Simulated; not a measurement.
The relaxed structure here is a generated cell of Zr: the first start was made by a random draw of sites in a space group, and the end was not matched to a known phase here, so it may be hypothetical. Known forms of Zr include space group No. 194.

The end point of a relaxation of Zr. Space group P-6m2 (No. 187). These are r2SCAN (plane waves to 500 eV, PAW, scalar-relativistic) values and carry that method's errors.

```xyz
3
Lattice="3.2000 0.0000 0.0000 -1.6000 2.7713 0.0000 0.0000 0.0000 8.0275" Properties=species:S:1:pos:R:3 pbc="T T T"
Zr     1.6000     0.9238     5.4942
Zr     1.6000     0.9238     2.5333
Zr     0.0000     1.8475     0.0000
```

For Zr, the volume per atom comes out as 23.73 Å³. The band gap comes out as no gap (metallic). The density of states at the Fermi level is about 0.67 states/eV/atom (0.05 eV Fermi–Dirac broadening, 17×17×6 k-mesh) and the shortest distances is Zr–Zr 2.96 Å. The k-mesh is 17×17×6.

Band energies at high-symmetry points (eV from the Fermi level; labels of this space group; no spin-orbit coupling), from −5 eV up to 0.9 eV:

| point | energies |
|---|---|
| Γ | -3.47 -3.26 -0.80 0.66 |
| M | -2.99 -2.62 -2.41 -1.80 -1.07 -0.03 |
| K | -1.70 -1.48 -1.34 -1.27 -0.87 -0.87 -0.43 0.25 |
| A | -4.79 -2.84 -0.91 |
| L | -3.00 -2.60 -2.09 -2.04 -1.01 -0.60 0.84 |
| H | -1.96 -1.31 -1.25 -1.16 -0.91 -0.77 -0.62 0.10 |

No spin polarisation in the result.

The run could not lose the symmetry of its start, so the end can be a saddle point.
